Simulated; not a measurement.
GeS₂F₁₂:
```
GeS2F12
1.0
    7.59016     0.00000     0.00000
    0.00000     9.42428     0.00000
    0.00000     0.00000     6.13113
Ge S F
2 4 24
Cartesian
  3.79508   0.00000   0.00000
  0.00000   4.71214   3.06557
  4.45778   2.24789   3.06557
  3.13238   7.17639   3.06557
  0.66270   2.46425   0.00000
  6.92746   6.96003   0.00000
  2.74045   8.70154   1.27327
  4.84971   0.72274   4.85787
  4.84971   0.72274   1.27327
  2.74045   8.70154   4.85787
  6.53553   5.43487   1.79230
  1.05463   3.98940   4.33883
  1.05463   3.98940   1.79230
  6.53553   5.43487   4.33883
  7.18899   7.96566   4.99028
  0.40117   1.45862   1.14085
  0.40117   1.45862   4.99028
  7.18899   7.96566   1.14085
  3.39391   6.17075   4.20642
  4.19625   3.25352   1.92471
  4.19625   3.25352   4.20642
  3.39391   6.17075   1.92471
  4.80052   7.92397   0.00000
  2.78964   1.50030   0.00000
  1.00544   6.21244   3.06557
  6.58472   3.21183   3.06557
  4.55687   7.76962   3.06557
  3.03329   1.65465   3.06557
  0.76179   6.36679   0.00000
  6.82837   3.05749   0.00000
```

Relaxed with r²SCAN. Special points in fractions of this cell's reciprocal vectors: Γ (0.000, 0.000, 0.000); X (0.500, 0.000, 0.000); S (0.500, 0.500, 0.000); Y (0.000, 0.500, 0.000); Z (0.000, 0.000, 0.500); U (0.500, 0.000, 0.500); R (0.500, 0.500, 0.500); T (0.000, 0.500, 0.500).

List the band energies nearest the valence-band maximum at these points for DFT-r²SCAN with PAW potentials.

In eV from the valence-band maximum; about four levels below and three above (degenerate sets whole), none deeper than 8.9 eV; points with the same levels are listed once.

```
k                    below                          above
-  -----------------------  -----------------------------
Γ  -0.29 -0.24 -0.23 -0.21                 5.97 6.32 6.34
X  -0.28 -0.28 -0.23 -0.23            6.17 6.17 6.32 6.32
S  -0.23 -0.23 -0.23 -0.23  6.21 6.21 6.35 6.35 6.36 6.36
Y  -0.27 -0.27 -0.23 -0.23            6.14 6.14 6.36 6.36
Z  -0.24 -0.24 -0.06 -0.06            5.92 5.92 6.33 6.33
U    -0.30 -0.30 0.00 0.00            5.90 5.90 6.33 6.33
R  -0.20 -0.20 -0.06 -0.06            6.02 6.02 6.16 6.16
T  -0.29 -0.29 -0.05 -0.05            6.05 6.05 6.16 6.16
```

Space group Pnnm. The workflow started from a Materials Project entry (that database holds measured and hypothetical structures alike); the Crystallography Open Database copy checked does not list it. Its standing as an ambient phase is unchecked. Symmetry was held in the r²SCAN relaxation; whether a distortion lowers the energy is not shown. The crystal is a salt of SF₃⁺ and GeF₆²⁻ ions, computed without a dispersion correction. Scalar-relativistic: spin–orbit coupling is off unless named, which matters more the heavier the elements.

Potentials: the later of the program's two PAW sets.
